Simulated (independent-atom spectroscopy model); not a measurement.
Simulated for a thin specimen: atoms × partial cross section (first Born approximation, Dirac-Hartree-Slater continuum), single scattering, no white lines or giant resonances. Listed are K, p, d and f edges from 35 to 3200 eV; where a pair is split by more than 0.35 of the window only the lower edge is given, and overlap of windows is ignored. Conditions: 80 keV beam, collection semi-angle 10 mrad, window 50 eV.

Task: Every element of the compound shows at least one peak. Which elements are present, and in what ratio?

```
edge (eV)  relative intensity
      346               100.0
      402                42.0
      454                50.2
```

In this model the signal per atom, relative to the largest, is 1.00 for the peak at 346, 0.210 for the peak at 402, 0.502 for the peak at 454.

Result: CaTiN₂. Assignments: 346 Ca L2,3, 402 N K, 454 Ti L2,3. Intensity over signal per atom gives Ca 100.0/1.00 ≈ 100, N 42.0/0.210 ≈ 200, Ti 50.2/0.502 ≈ 100, in the ratio 1 : 2 : 1.
